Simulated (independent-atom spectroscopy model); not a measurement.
Simulated: specular X-ray reflectivity by Parratt recursion with Névot-Croce roughness and Henke factors; no beam divergence or background; θ is the grazing angle of incidence, not 2θ. Photon energy 6930.3 eV (λ = 1.7890 Å).

Question: A film of Fe lies on SiC (density 3.21 g/cm³, roughness 0.56 nm). What thickness, density and surface roughness give this curve?

(θ (°), log₁₀ R): (0.070, 0.00), (0.090, 0.00), (0.110, -0.01), (0.130, -0.01), (0.150, -0.01), (0.170, -0.01), (0.190, -0.01), (0.210, -0.01), (0.230, -0.01), (0.250, -0.02), (0.270, -0.02), (0.290, -0.02), (0.310, -0.02), (0.330, -0.03), (0.350, -0.04), (0.370, -0.05), (0.390, -0.11), (0.410, -0.67), (0.430, -0.57), (0.450, -1.22), (0.470, -0.83), (0.490, -1.18), (0.510, -1.61), (0.530, -1.20), (0.550, -1.32), (0.570, -1.91), (0.590, -1.76), (0.610, -1.51), (0.630, -1.69), (0.650, -2.23), (0.670, -2.09), (0.690, -1.81), (0.710, -1.90), (0.730, -2.34), (0.750, -2.52), (0.770, -2.14), (0.790, -2.07), (0.810, -2.33), (0.830, -2.80), (0.850, -2.57)

Answer: The curve was made with thickness 48.9 nm, density 6.77 g/cm³ and roughness 0.36 nm. In a fit the fringe spacing fixes the thickness, the fringe contrast, and the critical angle where the film's is the higher one, the density, and the decay at high angle the roughness. Three successive clear minima on this grid, from 0.65° to 0.83°, give λ/(2Δsin θ) ≈ 57 nm without a refraction correction.
